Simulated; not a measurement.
TaS2 (CdI2 type)

```yaml
crystal:
  lattice:
    - [3.32882, 0.00000, 0.00000]
    - [-1.66441, 2.88285, 0.00000]
    - [0.00000, 0.00000, 5.78549]
  atoms:
    - { symbol: Ta, position: [0.00000, 0.00000, 0.00000] }
    - { symbol: S, position: [0.33333, 0.66667, 0.26700] }
    - { symbol: S, position: [0.66667, 0.33333, 0.73300] }
```

Scan: atom 3 (S, nearest neighbour Ta at 2.466 Å; its periodic images, 3.3 Å or more away, move with it) is displaced along Cartesian x, direction (1.000, 0.000, 0.000) in Cartesian axes, by s. The other atoms stay.

The numbers are results of PBE-D3(BJ) (plane waves to 420 eV, PAW, scalar-relativistic), not measurements. k mesh 13×13×7 (Γ-centred), Fermi-Dirac smearing 0.05 eV. The energy includes the smearing's −TS. With partly filled bands, energies and forces of such displacements shift with the k mesh and the smearing. Spin-orbit coupling is left out, though Ta is heavy. TaS2 is run without spin polarisation. TaS2 was relaxed with its symmetry unable to fall. The zero of ΔE is the undisplaced structure. The last digit holds for this mesh only.

```tsv
s (Å)	ΔE (meV/cell)
-0.490	withheld
-0.392	506.1
-0.294	283.0
-0.196	124.8
-0.098	31.0
0.000	0.0
0.098	31.0
0.196	124.8
0.294	283.0
0.392	506.1
0.490	withheld
```

Question: Fit an even polynomial form (powers 2, 4, 6) to the given rows and predict ΔE at s = -0.490.

Answer: Least squares on the 9 given rows: ΔE = (3221)·s² + (795.5)·s⁴ + (-2109)·s⁶, in meV/cell with s in Å; root-mean-square residual 0.01 meV/cell. At -0.490 the fit gives 790.0 meV/cell; the calculation gives 791.5 meV/cell, so the extrapolation is off by -1.5 (-0.2 %). The quadratic term alone would give 773.4 meV/cell.

(A displaced cell: forces are minus the slopes of the energy, force constants its curvatures, and phonons follow from these.)
